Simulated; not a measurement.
V:
```cif
data_V2
_chemical_formula_sum 'V2'
_space_group_name_H-M_alt 'P 1'
_space_group_IT_number 1
_cell_length_a 4.01781
_cell_length_b 4.01781
_cell_length_c 4.01781
_cell_angle_alpha 60.000
_cell_angle_beta 60.000
_cell_angle_gamma 60.000
loop_
_space_group_symop_operation_xyz
  'x, y, z'
loop_
_atom_site_label
_atom_site_type_symbol
_atom_site_fract_x
_atom_site_fract_y
_atom_site_fract_z
_atom_site_occupancy
V1 V 0.00000 0.00000 0.00000 1
V2 V 0.25000 0.25000 0.25000 1
```
Starting moments (μB, in the order of the atoms V V): 3.1 3.1.

A property workflow with the unnamed program at the r²SCAN level (PAW), all on one shared machine, so costs are rough. They are CPU times relative to one bare SCF run on the 12×12×12 mesh.

```csv
step,"k-mesh, cutoff",relative cost
first relaxation (coarse mesh),"10×10×10, 500 eV",2
final relaxation,"12×12×12, 500 eV",(withheld)
"SCF, bands and DOS","12×12×12, 500 eV",2
Bader charges,"12×12×12, 500 eV",(withheld)
six volumes for the equation of state,"12×12×12, 500 eV",8
```

Q: Estimate the withheld costs.

A: 
- final relaxation, relative cost: 2
- Bader charges, relative cost: 1

Space group Fd-3m (diamond). The start of the workflow was typed in or built on a structure type; neither database checked (COD, Materials Project) lists it. It is not the phase usual at ambient conditions (space group No. 229). Symmetry was held in the r²SCAN relaxation; whether a distortion lowers the energy is not shown. The runs shown start from the moments given; the last run of the workflow is ferromagnetic, chosen from 4 collinear starts compared on coarse meshes (ties went to the first, and starts can fall back to one state), not a proven ground state.

Potentials: the later of the program's two PAW sets.
